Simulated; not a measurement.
A starting guess for Be$_{2}$Ru:

```yaml
crystal:
  lattice:
    - [0.00000, 3.01751, 3.01751]
    - [3.01751, 0.00000, 3.01751]
    - [3.01751, 3.01751, 0.00000]
  atoms:
    - { symbol: Be, position: [0.62500, 0.62500, 0.62500] }
    - { symbol: Be, position: [0.12500, 0.62500, 0.62500] }
    - { symbol: Be, position: [0.62500, 0.12500, 0.62500] }
    - { symbol: Be, position: [0.62500, 0.62500, 0.12500] }
    - { symbol: Ru, position: [0.25000, 0.25000, 0.25000] }
    - { symbol: Ru, position: [0.00000, 0.00000, 0.00000] }
```

Q: What pressure does r²SCAN in a plane-wave PAW code find here?

A: 7.4 GPa.

Q: Cell and atoms are relaxed under the start's symmetry. What changes?

A: The volume grows by 3.2 % and the energy changes by -7 meV/atom; space group Fd-3m. Structure at the end of this first relaxation, on a 10×10×10 k-mesh:
```yaml
crystal:
  lattice:
    - [0.00000, 3.04933, 3.04933]
    - [3.04933, 0.00000, 3.04933]
    - [3.04933, 3.04933, 0.00000]
  atoms:
    - { symbol: Be, position: [0.62500, 0.62500, 0.62500] }
    - { symbol: Be, position: [0.12500, 0.62500, 0.62500] }
    - { symbol: Be, position: [0.62500, 0.12500, 0.62500] }
    - { symbol: Be, position: [0.62500, 0.62500, 0.12500] }
    - { symbol: Ru, position: [0.25000, 0.25000, 0.25000] }
    - { symbol: Ru, position: [0.00000, 0.00000, 0.00000] }
```

The cell is a constructed one: a structure type filled with these elements; neither database checked (COD, Materials Project) lists it. Whether it is the stable phase at ambient conditions was not checked. Symmetry was held in the r²SCAN relaxation; its stability against distortions is not shown here. The run is not spin-polarised.

Potentials: the earlier of the program's two PAW sets. The files were generated under PBE; for other functionals the program regenerates the frozen cores, and for LDA and PBEsol the local potential too.
